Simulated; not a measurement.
Trial structure of NbCdTeI₂, not yet relaxed:

```cif
data_structure
_symmetry_space_group_name_H-M 'P3m1'
_symmetry_Int_Tables_number 156
_cell_length_a 4.4839
_cell_length_b 4.4839
_cell_length_c 11.5498
_cell_angle_alpha 90.000
_cell_angle_beta 90.000
_cell_angle_gamma 120.000
_cell_volume 201.10
loop_
_atom_site_label
_atom_site_type_symbol
_atom_site_symmetry_multiplicity
_atom_site_Wyckoff_symbol
_atom_site_fract_x
_atom_site_fract_y
_atom_site_fract_z
_atom_site_occupancy
Nb1 Nb 1 a 0.00000 0.00000 0.50936 1
Cd1 Cd 1 c 0.66667 0.33333 0.00000 1
Te1 Te 1 b 0.33333 0.66667 0.00963 1
I1 I 1 c 0.66667 0.33333 0.35509 1
I2 I 1 b 0.33333 0.66667 0.66363 1
```

Method: DFT PBE+D3(BJ), scalar-relativistic, plane waves, PAW. Settings: cutoff 420 eV, Γ-centred mesh 6×6×2 on the computed 5-atom cell, Gaussian smearing of 0.10 eV; no spin polarisation.

The zero of energy is the elements' standard structures at the same level; no fitted shifts are applied.

Task: Estimate its pressure, forces and energy as it stands.

Result: The pressure is -3.2 GPa (the mean over three directions, positive in compression), the largest force is 1.34 eV/Å, and the energy is +0.30 eV/atom against the elements. The shortest distance is 2.59 Å.

Task: Is it a good guess?

Result: A rough one: relaxing gains about 0.28 eV/atom (the start's value is from the coarse mesh, so the gain is rough) in 23 ionic steps and ends at +0.02 eV/atom on the finer mesh. The symmetry stays P3m1 (No. 156). The volume per atom shrinks by 33.1 %, from 40.2 to 26.9 Å³. The shortest distance goes from 2.59 Å (Cd–Te) to 2.81 Å (Nb–I). The ratio c/a of the conventional cell changes by a factor of 1.24. Conventional cell: a = 3.649 Å, c = 11.662 Å. Nb is surrounded by 6 I at 2.81–2.89 Å; around Cd lie 3 Te at 2.93 Å, 3 I at 3.29 Å and 6 Cd at 3.65 Å; Te is surrounded by 3 Cd at 2.93 Å; I on its first site has 3 Nb at 2.81 Å; 1 more site not described.

The last run used a 12×12×4 mesh (in the run's order of axes) for its 5-atom cell and Gaussian smearing of 0.10 eV. The k mesh leaves some 4 meV/atom of noise in the energy of each metallic cell. These runs have no spin–orbit coupling, which can matter for I and Te. An odd number of electrons in the primitive cell allows no gap without spin; a larger cell or a magnetic state could open one. The relaxation can't lower the symmetry of the start, and the grade says only how near the guess is to its own end. A structure relaxed within its symmetry needn't be a true minimum.

Wall times with 5 atoms in the input, where recorded: PBE+D3(BJ) single point (2 runs), 24 to 67 s each; PBE+D3(BJ) cell relaxation (2 runs), 6.7 to 8.1 min each. They ran on one thread of Intel Xeon at 2.5 GHz (Skylake/Cascade Lake). Launch command: `dft run input.yaml --threads 1 --pin off --max-ram 2560MiB --backend cpu --events-out ev --progress --plain --runs-dir out`. Each time covers all that its run computed. The hosts were shared with other jobs. The program was a development build.
